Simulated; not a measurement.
BRh (NiAs type, P6_3/mmc), a = 3.3543 Å, b = 3.3543 Å, c = 4.0905 Å, α = 90.00°, β = 90.00°, γ = 120.00°.

Relaxed with PBEsol.

**Question.** Decompose the optical modes at the zone centre into irreducible representations, and say which are infrared and Raman allowed.

**Answer.** Point group 6/mmm: Γ_opt = A2u + B1g + B2u + E1u + E2g + E2u. Infrared: A2u, E1u. Raman: E2g.

**Question.** Assign frequencies (DFPT, DFT-PBEsol with PAW potentials).

**Answer.** E2g 216, B1g 284, A2u 292, E2u 459, E1u 512, B2u 586 cm⁻¹.

Subscripts of B labels follow the axes of the standard setting.

The workflow started from a Materials Project entry (that database holds measured and hypothetical structures alike); the Crystallography Open Database copy checked does not list it. Whether it is the stable phase at ambient conditions was not checked. Symmetry was held in the PBEsol relaxation; whether a distortion lowers the energy is not shown. No spin polarisation was allowed. As this level gives no gap, phonon frequencies hold no LO–TO term and depend on the k-mesh and smearing (Fermi–Dirac, 0.1 eV here).

Potentials: the later of the program's two PAW sets.
